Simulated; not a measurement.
Input:

Input:
```yaml
crystal:
  lattice:
    - [-1.9683204592, 1.9683204592, 6.2507831747]
    - [1.9683204592, -1.9683204592, 6.2507831747]
    - [1.9683204592, 1.9683204592, -6.2507831747]
  atoms:
    - { symbol: Bi, position: [0.1522473734, 0.1522473734, 0.0] }
    - { symbol: Bi, position: [0.8477526266, 0.8477526266, 0.0] }
    - { symbol: Te, position: [0.5, 0.5, 0.0] }
    - { symbol: O, position: [0.25, 0.75, 0.5] }
    - { symbol: O, position: [0.75, 0.25, 0.5] }
kpoints:
  mp_grid: { grid: [15, 15, 15] }
basis: { xc_grid: 2 }
hamiltonian:
  xc: lda
  pseudopotentials: { kind: paw }
scf:
  occupations: { method: gaussian, width: 0.05 }
relax:
  f_tol: 0.002
  max_steps: 60
  cell: { stress_tol: 0.015 }
output: { eigenvalues: true }
```

Output (shortened):

```
basis.fft_grid_basis auto: the FFT boxes are laid along the combinations [[1, 0, 1], [0, 1, 1], [0, 0, 1]] of the cell's own vectors, 3.937, 3.937 and 6.843 Å …
Pseudopotential: Bi, paw, valence charge 15
Pseudopotential: Te, paw, valence charge 16
Pseudopotential: O, paw, valence charge 6
Functional definition: SPW92
Crystal: 5 atoms, lattice volume = 96.869 Å³
Basis set: ecut = 420 eV, 1897 PW (Γ), FFT grids on a1+a3, a2+a3, a3, exchange–correlation on 54×54×96 points (8 copies of the dense FFT grid, shifted against one another)
Bands: 35, of which v1, the nominal top of the filled ones, is band 29 counted from 1 (28 counted from 0)
Symmetry: 16 space group operations
Space group: I4/mmm (ITA 139), of the structure as read, at distance tolerance 4.6e-5 Å
k-points: 288 of 3375
SCF iter   1: F=—  HF=-32109.124366 eV  |F-HF|=—  |Δ(HF+E_count)|=         —  Δρ=1.29e-2  dr2=1.48e-1  ethr=1.77e-3  ⟨swp⟩=7.6  Hψ=46893  notcnv=0
preconditioner: auto → Kerker (q_TF=auto, 2.505 Å⁻¹)
SCF iter   2: F=—  HF=-32109.096000 eV  |F-HF|=—  |Δ(HF+E_count)|=   2.84e-2  Δρ=5.81e-3  dr2=3.48e-2  ethr=2.56e-4  ⟨swp⟩=2.0  Hψ=13664  notcnv=0  defer=422
SCF iter   3: F=—  HF=-32109.087699 eV  |F-HF|=—  |Δ(HF+E_count)|=   8.30e-3  Δρ=1.15e-3  dr2=2.27e-3  ethr=6.01e-5  ⟨swp⟩=2.0  Hψ=13466  notcnv=0  defer=422
SCF iter   4: F=—  HF=-32109.087142 eV  |F-HF|=—  |Δ(HF+E_count)|=   5.57e-4  Δρ=2.50e-4  dr2=2.68e-4  ethr=3.91e-6  ⟨swp⟩=2.1  Hψ=12557  notcnv=0  defer=422
SCF iter   5: F=—  HF=-32109.087092 eV  |F-HF|=—  |Δ(HF+E_count)|=   5.02e-5  Δρ=1.14e-4  dr2=5.69e-5  ethr=4.63e-7  ⟨swp⟩=2.5  Hψ=15336  notcnv=0  defer=422
SCF iter   6: F=—  HF=-32109.087085 eV  |F-HF|=—  |Δ(HF+E_count)|=   6.94e-6  Δρ=4.24e-5  dr2=7.46e-6  ethr=9.80e-8  ⟨swp⟩=2.5  Hψ=15080  notcnv=0  defer=422
SCF iter   7: F=—  HF=-32109.087083 eV  |F-HF|=—  |Δ(HF+E_count)|=   1.58e-6  Δρ=1.31e-5  dr2=4.07e-7  ethr=1.29e-8  ⟨swp⟩=2.0  Hψ=10938  notcnv=0  defer=422
SCF iter   8: F=-32109.087083 eV  HF=-32109.087083 eV  |F-HF|=3.63e-9  |Δ(HF+E_count)|=   1.28e-7  Δρ=2.91e-6  dr2=7.26e-9  ethr=1.72e-10  ⟨swp⟩=10.5  Hψ=51507  notcnv=0
SCF 1 converged in 8 iterations: F = -32109.087083 eV  dr2 = 7.26e-9
relax step   1: F+E_penalty+E_count = -32109.08708326 eV  Δ(F+E_penalty+E_count) = +0.000e0 eV  max|allowed force component| = 3.583e-3 eV/Å  Δτ_max = 0.0000 Å  P = -0.011 GPa  Ω = 96.869 Å³  (8 SCF iters, dr2 threshold 1.00e-7 eV, accepted)
Crystal: 5 atoms, lattice volume = 96.829 Å³
iter 1 solved again at ethr=1.04e-8 eV; its pass at ethr=3.10e-3 eV (dr2=6.00e-6 eV) is discarded
SCF iter   1: F=—  HF=-32109.087174 eV  |F-HF|=—  |Δ(HF+E_count)|=         —  Δρ=7.70e-5  dr2=5.30e-6  ethr=1.04e-8  ⟨swp⟩=2.9  Hψ=50255  notcnv=0
preconditioner: auto → Kerker (q_TF=auto, 2.505 Å⁻¹)
SCF iter   2: F=—  HF=-32109.087178 eV  |F-HF|=—  |Δ(HF+E_count)|=   3.14e-6  Δρ=3.98e-5  dr2=1.54e-6  ethr=9.14e-9  ⟨swp⟩=1.0  Hψ=10130  notcnv=0
SCF iter   3: F=—  HF=-32109.087177 eV  |F-HF|=—  |Δ(HF+E_count)|=   3.68e-7  Δρ=6.57e-6  dr2=9.59e-8  ethr=2.65e-9  ⟨swp⟩=2.2  Hψ=14418  notcnv=0
SCF iter   4: F=—  HF=-32109.087177 eV  |F-HF|=—  |Δ(HF+E_count)|=   1.94e-8  Δρ=2.41e-6  dr2=9.58e-9  ethr=1.65e-10  ⟨swp⟩=2.1  Hψ=13503  notcnv=0
SCF iter   5: F=—  HF=-32109.087177 eV  |F-HF|=—  |Δ(HF+E_count)|=   3.08e-9  Δρ=7.83e-7  dr2=1.32e-9  ethr=1.65e-11  ⟨swp⟩=2.0  Hψ=16963  notcnv=0
SCF iter   6: F=-32109.087177 eV  HF=-32109.087177 eV  |F-HF|=8.00e-11  |Δ(HF+E_count)|=  1.96e-10  Δρ=1.74e-7  dr2=1.16e-10  ethr=2.26e-12  ⟨swp⟩=4.7  Hψ=35448  notcnv=0
SCF 2 converged in 6 iterations: F = -32109.087177 eV  dr2 = 1.16e-10
relax step   2: F+E_penalty+E_count = -32109.08717721 eV  Δ(F+E_penalty+E_count) = -9.395e-5 eV  max|allowed force component| = 6.846e-3 eV/Å  Δτ_max = 0.0008 Å  P = +0.014 GPa  Ω = 96.829 Å³  energy of the carried Pulay correction = +9.533e-5 eV  (6 SCF …
Crystal: 5 atoms, lattice volume = 96.856 Å³
iter 1 solved again at ethr=3.67e-9 eV; its pass at ethr=3.10e-3 eV (dr2=2.13e-6 eV) is discarded
SCF iter   1: F=—  HF=-32109.087120 eV  |F-HF|=—  |Δ(HF+E_count)|=         —  Δρ=4.90e-5  dr2=1.95e-6  ethr=3.67e-9  ⟨swp⟩=2.8  Hψ=49278  notcnv=0
preconditioner: auto → Kerker (q_TF=auto, 2.505 Å⁻¹)
SCF iter   2: F=—  HF=-32109.087120 eV  |F-HF|=—  |Δ(HF+E_count)|=   3.73e-7  Δρ=2.51e-5  dr2=5.21e-7  ethr=3.36e-9  ⟨swp⟩=1.0  Hψ=10174  notcnv=0
SCF iter   3: F=—  HF=-32109.087120 eV  |F-HF|=—  |Δ(HF+E_count)|=   1.29e-7  Δρ=4.01e-6  dr2=2.57e-8  ethr=8.98e-10  ⟨swp⟩=2.0  Hψ=13864  notcnv=0
SCF iter   4: F=—  HF=-32109.087120 eV  |F-HF|=—  |Δ(HF+E_count)|=   4.77e-9  Δρ=1.36e-6  dr2=2.62e-9  ethr=4.43e-11  ⟨swp⟩=2.0  Hψ=13766  notcnv=0
SCF iter   5: F=—  HF=-32109.087120 eV  |F-HF|=—  |Δ(HF+E_count)|=  9.90e-10  Δρ=3.96e-7  dr2=2.34e-10  ethr=4.52e-12  ⟨swp⟩=2.0  Hψ=16985  notcnv=0
SCF iter   6: F=—  HF=-32109.087120 eV  |F-HF|=—  |Δ(HF+E_count)|=  1.24e-10  Δρ=8.53e-8  dr2=2.44e-11  ethr=1.00e-12  ⟨swp⟩=1.0  Hψ=10083  notcnv=0
SCF iter   7: F=-32109.087120 eV  HF=-32109.087120 eV  |F-HF|=1.09e-11  |Δ(HF+E_count)|=  1.09e-11  Δρ=3.79e-8  dr2=4.31e-12  ethr=1.00e-12  ⟨swp⟩=6.0  Hψ=46309  notcnv=0
SCF 3 converged in 7 iterations: F = -32109.087120 eV  dr2 = 4.31e-12
relax step   3: F+E_penalty+E_count = -32109.08711979 eV  Δ(F+E_penalty+E_count) = -3.653e-5 eV  max|allowed force component| = 5.448e-4 eV/Å  Δτ_max = 0.0002 Å  P = +0.000 GPa  Ω = 96.856 Å³  energy of the carried Pulay correction = +3.271e-5 eV  (7 SCF iters, accepted)
Crystal: 5 atoms, lattice volume = 96.856 Å³
iter 1 solved again at ethr=9.79e-8 eV; its pass at ethr=3.10e-3 eV (dr2=5.68e-5 eV) is discarded
SCF iter   1: F=—  HF=-32109.087093 eV  |F-HF|=—  |Δ(HF+E_count)|=         —  Δρ=1.33e-6  dr2=4.11e-10  ethr=9.79e-8  ⟨swp⟩=4.2  Hψ=79162  notcnv=0
preconditioner: auto → Kerker (q_TF=auto, 2.505 Å⁻¹)
SCF iter   2: F=—  HF=-32109.087095 eV  |F-HF|=—  |Δ(HF+E_count)|=   2.05e-6  Δρ=7.19e-7  dr2=1.21e-10  ethr=1.00e-12  ⟨swp⟩=4.2  Hψ=33160  notcnv=0
SCF iter   3: F=—  HF=-32109.087095 eV  |F-HF|=—  |Δ(HF+E_count)|=  5.09e-11  Δρ=4.71e-7  dr2=5.02e-11  ethr=1.00e-12  ⟨swp⟩=1.0  Hψ=10080  notcnv=0
iter 4 did not close the SCF: its close was put off for the readings that it lacked (scf_convergence_deferred on its scf_iter line)
SCF iter   4: F=-32109.087095 eV  HF=-32109.087095 eV  |F-HF|=1.82e-11  |Δ(HF+E_count)|=  2.55e-11  Δρ=4.75e-8  dr2=3.76e-12  ethr=1.00e-12  ⟨swp⟩=1.0  Hψ=10080  notcnv=0
iter 5 did not close the SCF: its close was put off for the readings that it lacked (scf_convergence_deferred on its scf_iter line)
SCF iter   5: F=-32109.087095 eV  HF=-32109.087095 eV  |F-HF|=0.00e0  |Δ(HF+E_count)|=  1.82e-11  Δρ=1.10e-8  dr2=6.92e-13  ethr=1.00e-12  ⟨swp⟩=1.0  Hψ=10080  notcnv=0
iter 6 did not close the SCF: its close was put off for the readings that it lacked (scf_convergence_deferred on its scf_iter line)
SCF iter   6: F=-32109.087095 eV  HF=-32109.087095 eV  |F-HF|=0.00e0  |Δ(HF+E_count)|=  7.28e-12  Δρ=9.65e-9  dr2=8.34e-14  ethr=1.00e-12  ⟨swp⟩=1.0  Hψ=10080  notcnv=0
iter 7 did not close the SCF: its close was put off for the readings that it lacked (scf_convergence_deferred on its scf_iter line)
SCF iter   7: F=-32109.087095 eV  HF=-32109.087095 eV  |F-HF|=1.09e-11  |Δ(HF+E_count)|=  7.28e-12  Δρ=5.15e-9  dr2=2.14e-14  ethr=1.00e-12  ⟨swp⟩=1.0  Hψ=10080  notcnv=0
SCF iter   8: F=-32109.087095 eV  HF=-32109.087095 eV  |F-HF|=7.28e-12  |Δ(HF+E_count)|=  7.28e-12  Δρ=1.71e-9  dr2=1.94e-15  ethr=1.00e-12  ⟨swp⟩=3.3  Hψ=35911  notcnv=0
SCF 4 converged in 8 iterations: F = -32109.087095 eV  dr2 = 1.94e-15
relax step   4: F+E_penalty+E_count = -32109.08709529 eV  Δ(F+E_penalty+E_count) = +2.450e-5 eV  max|allowed force component| = 5.461e-4 eV/Å  Δτ_max = 0.0000 Å  P =  0.000 GPa  Ω = 96.856 Å³  stress off target by 1.30e-2 GPa  SCF on the basis re-selected at …
basis re-selected at this cell: Δ(F+E_penalty+E_count) = +2.450e-5 eV, ΔP =  0.000 GPa vs the last step
the relaxation is at rest under the 16 symmetry operations that the run kept from its start: a minimum is not shown …
SCF converged after 8 iterations
Stability not checked: this state was not tested for a lower state beside it, because too few of the mixer's solves of this state at the end of the SCF gave a …
Free energy (F): -32109.087095 eV
Harris-Foulkes:  -32109.087095 eV  (|F-HF|=7.28e-12)
Internal energy: -32109.086745 eV  (E = F + TS)
E sigma→0 (E₀):  -32109.086920 eV
Entropy (-TS):   -0.000350 eV (-0.070 meV/atom)
Fermi energy:    11.922598 eV
--- Per-component energies (eV) ---
  E_band       = -340.846450
  E_kinetic    = 1136.440130
  E_local      = -4379.397389  (includes V_loc(G=0)·N_el)
  E_nonlocal   = 930.996393
  E_hartree    = 1795.861130
  E_xc         = -573.370230
  E_vxc        = -584.909044  (∫ρ·V_xc dr)
  E_paw        = -25510.015712  (= ΣΔE_a)
  E_vpaw       = -1035.702549  (= ΣTr[D̂ρ^β])
  E_aug_tail   = 0.003751  (compensation charges beyond the density's cutoff)
  E_ewald      = -5510.467553
  E_core_change = 0.862735  (= ΣΔE_core)
  E_smearing   = -0.000350  (= −TS)
  E_closure    =  0.000000  (closes the sum)
  Σ components = -32109.087095   (vs F -32109.087095, Δ=0.00e0)
  [band-id]    e_kinetic+e_local+e_nonlocal+2·e_hartree+e_vxc+e_vpaw+e_augmentation_tail = -340.846448   (vs E_band -340.846450, Δ=2.17e-6)
--- Forces (eV/Å), atoms counted from 1 ---
  atom   1  Bi     0.00000000     0.00000000    -0.00054613
  atom   2  Bi     0.00000000     0.00000000     0.00054613
  atom   3  Te     0.00000000     0.00000000     0.00000000
  atom   4  O      0.00000000     0.00000000     0.00000000
  atom   5  O      0.00000000     0.00000000     0.00000000
  max |Σ_I F_I| component: 6.07e-18 eV/Å
--- Stress (GPa, compression-positive) ---
       -0.006857       0.000000       0.000000
        0.000000      -0.006857       0.000000
        0.000000       0.000000       0.012955
  P = ⅓ Tr σ = -0.0003 GPa (-0.003 kbar)
--- Band table (eV; the first three rows and the last of 288) ---
  k-point 0: bands = ["-24.0604", "-24.0604", "-24.0577", "-24.0576", "-24.0573", "-11.6617", "-11.4513", "-11.4513", "-11.4376", "-11.4254", "-11.4188", "-11.3871", "-11.3836", "-11.3836", "-11.3535", "-8.1285", "-5.5162", "-0.1927", "0.2124", "4.1807", …
  k-point 1: bands = ["-24.0604", "-24.0604", "-24.0577", "-24.0576", "-24.0570", "-11.6584", "-11.4506", "-11.4497", "-11.4349", "-11.4225", "-11.4202", "-11.4018", "-11.3833", "-11.3816", "-11.3542", "-8.0656", "-5.5557", "-0.1318", "0.2298", "3.9592", …
  k-point 2: bands = ["-24.0606", "-24.0606", "-24.0580", "-24.0573", "-24.0560", "-11.6501", "-11.4473", "-11.4459", "-11.4449", "-11.4271", "-11.4147", "-11.4121", "-11.3839", "-11.3823", "-11.3564", "-7.8839", "-5.6652", "0.0415", "0.2713", "3.4114", …
  k-point 287: bands = ["-24.0604", "-24.0604", "-24.0577", "-24.0577", "-24.0571", "-11.6611", "-11.4606", "-11.4600", "-11.4522", "-11.4353", "-11.3909", "-11.3899", "-11.3783", "-11.3717", "-11.3546", "-8.0808", "-5.5366", "-1.1178", "2.4671", "2.5947", …
--- Relaxed structure (3 steps of the walk, 2 accepted, 1 SCFs on fresh bases) ---
  F+E_penalty+E_count = -32109.08709529 eV   max|allowed force component| = 5.461e-4 eV/Å   (the final SCF, on the basis selected at the relaxed cell)
  cell:  # Å, volume = 96.8555 Å³
    - [-1.9680391697945057, 1.9680391697945057, 6.251682831643242]
    - [1.9680391697945057, -1.9680391697945057, 6.251682831643242]
    - [1.9680391697945057, 1.9680391697945057, -6.251682831643242]
  atoms:
    - { symbol: Bi, position: [0.15222861735435356, 0.15222861735435356, 0.0] }
    - { symbol: Bi, position: [0.8477713826456464, 0.8477713826456464, 0.0] }
    - { symbol: Te, position: [0.5, 0.5, 0.0] }
    - { symbol: O, position: [0.25, 0.75, 0.49999999999999994] }
    - { symbol: O, position: [0.75, 0.25, 0.49999999999999994] }
```

Cost: roughly 3 core-minutes on shared cores.

The workflow started from a Materials Project entry (that database holds measured and hypothetical structures alike); the Crystallography Open Database copy checked does not list it. Its standing as an ambient phase is unchecked. The cell was relaxed with LDA under the symmetry of its start; whether a distortion lowers the energy is not shown. Scalar-relativistic: spin–orbit coupling is off unless named, which matters more the heavier the elements.

Potentials: the later of the program's two PAW sets.

The program is a plane-wave DFT code.
